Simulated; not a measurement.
The cell whose phonons are given is a generated cell of Rh: the first start was made by placing the elements on the sites of a structure type, and the end was not matched to a known phase here, so it may be hypothetical. Known forms of Rh include space group No. 225.

Phonons of a relaxed structure of Rh by density-functional perturbation theory (low response-accuracy setting, no LO–TO term) at Γ and zone-boundary points with q components 0 or ½ of the primitive reciprocal vectors. Computed with PBEsol (plane waves to 420 eV, PAW, scalar-relativistic). Γ-centred k-mesh 14×14×18, Fermi–Dirac smearing 0.05 eV. The values are rounded to 5 cm⁻¹; in metals and narrow-gap cells they move by 10 % and more with mesh and smearing.

```yaml
crystal:
  lattice:
    - [4.28206, 0.00000, 0.00000]
    - [-2.14103, 3.70838, 0.00000]
    - [0.00000, 0.00000, 2.62000]
  atoms:
    - { symbol: Rh, position: [0.00000, 0.00000, 0.00000] }
    - { symbol: Rh, position: [0.33333, 0.66667, 0.50000] }
    - { symbol: Rh, position: [0.66667, 0.33333, 0.50000] }
```

Space group P6/mmm (No. 191).

| q | wavenumbers (cm⁻¹; i marks imaginary) |
|---|---|
| Γ | 0 (×3), 130, 135, 145 (×2), 250 (×2) |
| M (½, 0, 0) | 50, 70, 85, 100 (×2), 105, 185, 225, 260 |
| A (0, 0, ½) | 95 (×2), 115 (×2), 185, 210, 225, 235 (×2) |
| L (½, 0, ½) | 35i, 115 (×2), 165, 180, 190, 200, 230, 235 |

It is dynamically unstable: imaginary modes at L (½, 0, ½) (35i cm⁻¹).

Following the mode at L (½, 0, ½): The pattern moves Rh by 1.00 (largest amplitude of each element, relative to the largest of all) and lowers the symmetry to Ibam (No. 72) in a cell of 6 atoms. On relaxation it does not go back: it reaches Ibam (No. 72), 0.05 eV/atom below the parent; volume +0.8 %.

```cif
data_Rh12
_chemical_formula_sum 'Rh12'
_space_group_name_H-M_alt 'Ibam'
_space_group_IT_number 72
_space_group_name_Hall '-I 2 2c'
_cell_length_a 4.70985
_cell_length_b 6.94593
_cell_length_c 5.12733
_cell_angle_alpha 90.000
_cell_angle_beta 90.000
_cell_angle_gamma 90.000
loop_
_atom_site_label
_atom_site_type_symbol
_atom_site_symmetry_multiplicity
_atom_site_Wyckoff_symbol
_atom_site_fract_x
_atom_site_fract_y
_atom_site_fract_z
_atom_site_occupancy
Rh1 Rh 4 a 0.00000 0.00000 0.25000 1
Rh2 Rh 8 j 0.08331 0.32734 0.00000 1
```
(The calculation used a cell of 6 atoms; values per cell refer to that cell.)

No spin polarisation in the result.
